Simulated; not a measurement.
**Sc started on a Pb site and Sc started on a Pb site, 10.19 Å apart on the ideal sites in cubic perovskite CsPbBr3, 40 atoms, charge 0**

All numbers come from an electronic-structure code (PAW, plane waves, no spin–orbit coupling) at the single k point (¼, ¼, ¼) without its symmetry partners. The atoms were relaxed with PBEsol in a fixed cell; other functionals are single points on those atoms unless said otherwise. The valence top and gap of the host come from its small cell on a dense mesh, with the band extrema sought between the mesh points, lined up by the mean potential, PBEsol gap 1.44 eV, r²SCAN gap 1.91 eV.

Cell: a = 11.763 Å, b = 11.763 Å, c = 11.763 Å, α = 90.00°, β = 90.00°, γ = 90.00°.

Nearest atoms after relaxation, from the placed atom (for vacancies from the middle of the vacant sites): Br at 2.65 Å, Br at 2.66 Å, Br at 2.69 Å, Br at 2.69 Å, Br at 2.70 Å, Br at 2.82 Å.

Chemical potentials μ are those of reference phases of the elements at zero temperature by the same functional (the usual solids, diamond for C, grey Sn, and the molecules H2, N2, O2, F2, Cl2, Br2 and S8).

| functional | E(defect) − E(host) − Σ nμ + q·E_VBM (eV) | monopole (eV) | alignment (eV) | formation energy at E_F = VBM (eV) | moment (μB) | wall time, shared host |
| --- | --- | --- | --- | --- | --- | --- |
| PBEsol | -3.18 | 0.00 | 0.00 | -3.18 | 0 (no spin) | 39 s on NVIDIA H100 (relaxation) |

(1) Estimate the formation energy and moment that r²SCAN gives on these atoms.

r²SCAN one-electron levels near the gap (the ten most localised at most), from the host's valence top:

| level (eV) | spin | filling | atoms sharing it | element of the atom with most weight |
| --- | --- | --- | --- | --- |
| 1.87 | both | 2.00 | 14.6 | spread |
| 2.02 | both | 0.00 | 9.0 | Sc |
| 2.08 | both | 0.00 | 7.2 | Sc |
| 2.09 | both | 0.00 | 7.2 | Sc |
| 2.20 | both | 0.00 | 4.0 | Sc |

The runs had no spin polarisation though PBEsol leaves holes or close levels at the Fermi level; a state of higher spin may be lower.

All elements are taken at their own reference at once; growth conditions shift these energies, within the limits that competing phases set.

The ideal cubic host may itself distort, and that gain is in these energies.

One k point and a cell of this size can leave errors of several tenths of an eV in such numbers.

Answers

(1) -3.38 eV at E_F = VBM, moment 0 (no spin).
